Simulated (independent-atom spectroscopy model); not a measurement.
# X-ray reflectivity of Rh / MoS₂ / InP

Simulated: specular X-ray reflectivity by Parratt recursion with Névot-Croce roughness and Henke factors; no beam divergence or background; θ is the grazing angle of incidence, not 2θ. Photon energy 8047.8 eV; layers from the top.

```tsv
layer	density (g/cm³)	thickness (nm)	roughness of its top (nm)
Rh	11.73	4.8	0.64
MoS₂	4.71	27.3	1
InP	4.81	substrate	0.13
```

(θ (°), log₁₀ R): (0.080, -0.01), (0.110, -0.02), (0.140, -0.02), (0.170, -0.03), (0.200, -0.04), (0.230, -0.05), (0.260, -0.06), (0.290, -0.08), (0.320, -0.17), (0.350, -0.25), (0.380, -0.33), (0.410, -0.42), (0.440, -0.49), (0.470, -0.59), (0.500, -0.69), (0.530, -0.79), (0.560, -0.89), (0.590, -1.01), (0.620, -1.14), (0.650, -1.27), (0.680, -1.39), (0.710, -1.53), (0.740, -1.69), (0.770, -1.85), (0.800, -1.99), (0.830, -2.16), (0.860, -2.35), (0.890, -2.54), (0.920, -2.69), (0.950, -2.85), (0.980, -3.02), (1.010, -3.15), (1.040, -3.19), (1.070, -3.21), (1.100, -3.27), (1.130, -3.30), (1.160, -3.28), (1.190, -3.27), (1.220, -3.31), (1.250, -3.36), (1.280, -3.39), (1.310, -3.40), (1.340, -3.45), (1.370, -3.53), (1.400, -3.61), (1.430, -3.66), (1.460, -3.70), (1.490, -3.80), (1.520, -3.92), (1.550, -4.00)

The reflectivity stays below one half from 0.38° on. Away from its ends the grid shows 1 minimum deeper than 0.02 in log₁₀ R, and log₁₀ R is -4.0 at 1.55°.
